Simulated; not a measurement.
## Structure relaxation, Zr

The start is a relaxed Zr cell displaced along its unstable phonon at q = (0, 0, ½) of its primitive reciprocal cell (78i cm⁻¹), largest move 0.15 Å. Cell shape, volume and atoms are optimised at zero target pressure with PBE (plane waves to 420 eV, PAW, scalar-relativistic). The first steps use a coarse 12×12×6 k-mesh.

The start:
```
CELL_PARAMETERS angstrom
      3.01634     0.00000     0.00000
     -1.50817     2.61223     0.00000
      0.00000     0.00000     6.05765
ATOMIC_POSITIONS crystal
  Zr 0.02871 0.05742 0.00000
  Zr 0.97129 0.94258 0.50000
```

### Question
What is the largest force in the starting geometry, and on which atom (counted from 1)?

### Answer
0.27 eV/Å, on Zr1, Zr2 (atoms numbered as listed).

### Question
By how much does the energy per atom fall from start to end?

### Answer
0.34 eV/atom.

### Question
Is the parent structure recovered?

### Answer
It does not go back: it reaches P6₃/mmc (No. 194), hcp (Mg type), 0.37 eV/atom below the parent.

### Question
How do the shortest distances between atoms change?

### Answer
The closest pairs of elements (up to four, under 3.6 Å), start → end: Zr–Zr 3.02 → 3.19 Å.

### Question
Is the relaxed structure metallic? Give its gap.

### Answer
No gap (metallic).

### Question
Write out the relaxed structure.

### Answer

```cif
data_Zr2
_chemical_formula_sum 'Zr2'
_space_group_name_H-M_alt 'P63/mmc'
_space_group_IT_number 194
_space_group_name_Hall '-P 6c 2c'
_cell_length_a 3.23163
_cell_length_b 3.23163
_cell_length_c 5.17377
_cell_angle_alpha 90.000
_cell_angle_beta 90.000
_cell_angle_gamma 120.000
loop_
_atom_site_label
_atom_site_type_symbol
_atom_site_symmetry_multiplicity
_atom_site_Wyckoff_symbol
_atom_site_fract_x
_atom_site_fract_y
_atom_site_fract_z
_atom_site_occupancy
Zr1 Zr 2 c 0.33333 0.66667 0.25000 1
```

Final values are on a 17×17×9 k-mesh of the relaxed cell. No spin polarisation in the result.

The run could not lose the symmetry of its start.

Of the parent cell (P6/mmm (No. 191)): it is a generated cell of Zr: the first start was made by placing the elements on the sites of a structure type, and the end was not matched to a known phase here, so it may be hypothetical. Known forms of Zr include space group No. 194.
